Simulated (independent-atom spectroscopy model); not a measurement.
Model calculation of the angle-resolved photoelectron peak ratio of a uniform film on a substrate, with effective attenuation lengths from TPP-2M inelastic mean free paths (nominal band gaps) corrected for elastic scattering by the single-scattering albedo, Dirac-Hartree-Slater cross sections, magic-angle geometry in the dipole approximation. Angles are from the surface normal. Film CaF₂ (2.86 g/cm³) on SiC (3.21 g/cm³), photon energy 1486.7 eV, peaks F 1s (film) and C 1s (substrate).

Attenuation lengths: 2.18 nm for the film peak in the film, 3.09 nm for the substrate peak in the film and 2.32 nm in the substrate.

Question: The model is R = R∞·[1 − exp(−d/(L_f cos θ))]/exp(−d/(L_s cos θ)), with L_f and L_s the lengths of the film and substrate peaks in the film, and R∞ = 3.840 the ratio of the two bulk signals. How thick is the film?

```csv
emission angle (°),film/substrate ratio
0,12.8
10,13.1
20,14.2
30,16.4
40,20.8
45,24.5
50,30.2
55,39.6
```

Answer: d = 4.2 nm. At normal emission 1 − exp(−d/L_f) = 0.854 and exp(−d/L_s) = 0.257, which gives R ≈ 12.8.
